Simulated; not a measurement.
Input:

Cs$_{2}$SnI$_{6}$:
```cif
data_Cs8I24Sn4
_chemical_formula_sum 'I24 Cs8 Sn4'
_space_group_name_H-M_alt 'Fm-3m'
_space_group_IT_number 225
_space_group_name_Hall '-F 4 2 3'
_cell_length_a 11.83893
_cell_length_b 11.83893
_cell_length_c 11.83893
_cell_angle_alpha 90.000
_cell_angle_beta 90.000
_cell_angle_gamma 90.000
loop_
_atom_site_label
_atom_site_type_symbol
_atom_site_symmetry_multiplicity
_atom_site_Wyckoff_symbol
_atom_site_fract_x
_atom_site_fract_y
_atom_site_fract_z
_atom_site_occupancy
I1 I 24 e 0.00000 0.00000 0.24366 1
Cs1 Cs 8 c 0.25000 0.25000 0.25000 1
Sn1 Sn 4 a 0.00000 0.00000 0.00000 1
```
(The calculation used a cell of 9 atoms; values per cell refer to that cell.)

This is the r²SCAN-relaxed structure.

Task: All from the unnamed program at the r²SCAN level (PAW), unless another level is named. Give the hole effective mass, band 2 of 3 at the edge.

Result: 0.62 along [100], 0.87 along [110], 0.77 along [111] (mₑ).

Task: What about the electron effective mass?

Result: 0.25 mₑ (isotropic).

Task: Predict the gap with spin–orbit coupling.

Result: 0.36 eV.

Task: Predict the HSE06 gap on the r²SCAN cell.

Result: 0.96 eV.

Task: Give the formation energy from the elements (no fitted shifts).

Result: -1.08 eV/atom.

Task: And the weight of the conduction-edge state by species (Voronoi cells)?

Result: I 74 %, Sn 25 %.

The cell was relaxed with r²SCAN under the symmetry of its start; of distortions, only those at the zone centre were tested. The references are the lowest solids computed at this level, not always the standard phases. Scalar-relativistic: spin–orbit coupling is off unless named, which matters more the heavier the elements.

Potentials: the later of the program's two PAW sets.
